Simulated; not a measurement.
LaN (rock salt)

```
LaN
1.0
    0.00000     5.31045     5.31045
    2.65522     2.65522     5.31045
    2.65522     2.65522     0.00000
La N
2 2
Cartesian
  2.65522   2.65522   2.65522
  2.65522   5.31045   5.31045
  0.00000   0.00000   0.00000
  2.65522   5.31045   2.65522
```

A phonon eigenvector at X = (0.5, 0.5, 0.0) is frozen into this cell: atom i moves by Q times the vector below, so Q is the largest atomic displacement, in Å. The cell is held. It is one choice among 2 degenerate patterns. (q is in reciprocal vectors of the primitive cell; the cell shown is doubled to hold the pattern.)

```tsv
atom	x	y	z
La1	0.000	-0.168	0.000
La2	0.000	0.168	0.000
N3	0.000	-1.000	0.000
N4	0.000	1.000	0.000
```

All values below come from PBE (plane waves to 420 eV, PAW, scalar-relativistic). k mesh 15×15×15 (Γ-centred), Fermi-Dirac smearing 0.05 eV. E stands for the smeared free energy. With partly filled bands, energies and forces of such displacements shift with the k mesh and the smearing. At this level the bands of LaN touch or barely overlap. LaN is run without spin polarisation. LaN was relaxed with its symmetry unable to fall. The relaxation of LaN began in P3_121 and ended in this group. The zero of ΔE is the undisplaced structure. The last digit holds for this mesh only.

| Q (Å) | ΔE (meV/cell) |
|---|---|
| -0.1760 | 10.61 |
| -0.1467 | 2.65 |
| -0.1173 | -1.12 |
| -0.0880 | withheld |
| -0.0587 | -1.37 |
| -0.0293 | -0.41 |
| 0.0000 | 0.00 |
| 0.0293 | -0.41 |
| 0.0587 | -1.37 |
| 0.0880 | withheld |
| 0.1173 | -1.12 |
| 0.1467 | 2.65 |
| 0.1760 | 10.61 |

Task: Fit an even polynomial form (powers 2, 4, 6) to the given rows and predict ΔE at Q = -0.0880.

Result: Least squares on the 11 given rows: ΔE = (-506.2)·Q² + (33510)·Q⁴ + (-197400)·Q⁶, in meV/cell with Q in Å; root-mean-square residual 0.010 meV/cell. At -0.0880 the fit gives -2.00 meV/cell; the calculation gives -2.02 meV/cell, so the interpolation is off by 0.02 (+1.0 %). The quadratic term alone would give -3.92 meV/cell: it is negative, as the undisplaced cell is unstable along this move.

(For displaced atoms, the force is minus the slope of the energy, and its curvature is a force constant, which sets phonon frequencies.)
